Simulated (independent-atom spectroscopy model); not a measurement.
X-ray reflectivity of Al / Al₂O₃

Calculated: specular X-ray reflectivity by Parratt recursion with Névot-Croce roughness and Henke factors; no beam divergence or background; θ is the grazing angle of incidence, not 2θ. Photon energy 10000 eV; layers from the top.

| layer | density (g/cm³) | thickness (nm) | roughness of its top (nm) |
| --- | --- | --- | --- |
| Al | 2.39 | 4.68 | 0.37 |
| Al₂O₃ | 3.95 | substrate | 0.68 |

(θ (°), log₁₀ R): (0.100, -0.01), (0.150, -0.01), (0.200, -0.02), (0.250, -0.91), (0.300, -1.86), (0.350, -2.71), (0.400, -3.69), (0.450, -3.64), (0.500, -3.32), (0.550, -3.20), (0.600, -3.18), (0.650, -3.21), (0.700, -3.29), (0.750, -3.40), (0.800, -3.54), (0.850, -3.71), (0.900, -3.91), (0.950, -4.14), (1.000, -4.40), (1.050, -4.68), (1.100, -4.92), (1.150, -5.06), (1.200, -5.08), (1.250, -5.04), (1.300, -5.00), (1.350, -5.00), (1.400, -5.02), (1.450, -5.07), (1.500, -5.14), (1.550, -5.24), (1.600, -5.35), (1.650, -5.48), (1.700, -5.62), (1.750, -5.76), (1.800, -5.89), (1.850, -6.00), (1.900, -6.08), (1.950, -6.14), (2.000, -6.20), (2.050, -6.24)

The reflectivity stays below one half from 0.25° on. Away from its ends the grid shows 2 minima deeper than 0.02 in log₁₀ R, and log₁₀ R is -6.2 at 2.05°.
